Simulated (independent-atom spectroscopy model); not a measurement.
Calculated thin-foil intensities (RBEB ionisation, xraylib yields and rates) for an ideal detector. Only a fixed set of main lines is modelled (Kα, Kβ; from Sc Lℓ, Lη, Lα, Lβ1-4,6,15, Lγ1-3; from Gd Mα and Mβ, which are rough), and Siegbahn partners within 80 eV are merged at their weighted mean. Lines under 0.5 % are left out. Conditions: 200 keV beam, spectrum up to 20 keV.

Q: Every element of the compound shows at least one peak. Which elements are present, and in what ratio?

```tsv
energy (keV)	relative intensity
1.291	30.8
1.328	11.7
2.253	3.8
2.382	1.1
2.558	100.0
2.683	36.2
2.755	8.3
2.763	0.68
2.836	5.5
2.965	2.0
3.181	1.4
5.743	1.9
6.491	44.8
6.534	0.53
7.204	3.8
7.248	19.7
7.370	5.3
7.636	7.6
8.426	3.5
8.737	2.2
19.150	13.5
19.279	25.6
```

In this model the signal per atom, relative to the largest, is 0.895 for the peak at 6.491, 1.00 for the peak at 2.558.

A: DyRu₂. Assignments: 1.291 Dy Mα1,2, 1.328 Dy Mβ, 2.253 Ru Lℓ, 2.382 Ru Lη, 2.558 Ru Lα1,2, 2.683 Ru Lβ1, 2.755 Ru Lβ3,4, 2.763 Ru Lβ6, 2.836 Ru Lβ2,15, 2.965 Ru Lγ1, 3.181 Ru Lγ2,3, 5.743 Dy Lℓ, 6.491 Dy Lα1,2, 6.534 Dy Lη, 7.204 Dy Lβ4, 7.248 Dy Lβ1, 7.370 Dy Lβ3, 7.636 Dy Lβ2,15, 8.426 Dy Lγ1, 8.737 Dy Lγ2,3, 19.150 Ru Kα2, 19.279 Ru Kα1. Intensity over signal per atom gives Dy 44.8/0.895 ≈ 50, Ru 100.0/1.00 ≈ 100, in the ratio 1 : 2.
